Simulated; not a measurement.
RaCd (CsCl-type structure)

Method: PBEsol, scalar-relativistic; no spin polarisation; PAW, 600 eV, 8×8×8 k-mesh, Gaussian smearing of 0.05 eV; PAW files: the program's generated set soft_2.

```xyz
2
Lattice="4.2594 0.0000 0.0000 0.0000 4.2594 0.0000 0.0000 0.0000 4.2594" Properties=species:S:1:pos:R:3 pbc="T T T"
Ra    0.0000    0.0000    0.0000
Cd    2.1297    2.1297    2.1297
```

The cell came from substitution into a structure type; no database entry of this phase was matched, which doesn't show that none exists.

The cell is relaxed to zero pressure at this level.

The cell has space group Pm-3m (read at 0.01 Å). In it the stress is 0.01, 0.01, 0.01, 0.00, 0.00, 0.00 GPa and the largest force component 0.000 eV/Å. Each change below starts from this cell, without further relaxation. Stress is in GPa, positive in compression, in the order xx, yy, zz, yz, xz, xy; energies are counted from the cell above and are free energies with the smearing's entropy, which match forces and stress in a metal.

Question: What happens when atom 2 (Cd) is moved by 0.20 Å along z?

Answer: The energy changes by 33.1 meV per cell, and the force on it along the shift is -0.332 eV/Å (−F/u = 1.66 eV/Å²). Stress: 0.28, 0.28, 0.08, 0.00, 0.00, 0.00.
| atom | Fx (eV/Å) | Fy | Fz |
| --- | --- | --- | --- |
| Ra1 | 0.000 | 0.000 | 0.332 |
| Cd2 | 0.000 | 0.000 | -0.332 |
In a harmonic crystal the energy would rise by −½F·u = ½ × 1.66 × 0.20² eV = 33.2 meV, which matches.

Question: What stress follows from an engineering strain of 3 % in yz, atoms carried along?

Answer: 0.04, 0.03, 0.03, -0.56, 0.00, 0.00 GPa; the energy changes by 4.1 meV per cell.
The change of the stress over the strain gives a clamped-atom stiffness of about 18.8 GPa for this component.
In a harmonic crystal the energy would rise by V(½Cε² − σ₀ε), with σ₀ the stress of the unstrained cell, = 4.1 meV, which matches.

No spin–orbit coupling, a notable omission for heavy elements.

Time and hardware: 3 timed runs behind this (PBEsol single point; inputs of 2 atoms) took 4.5 to 6 s of wall time each, on 4 threads (processor not recorded). The program was a development build.
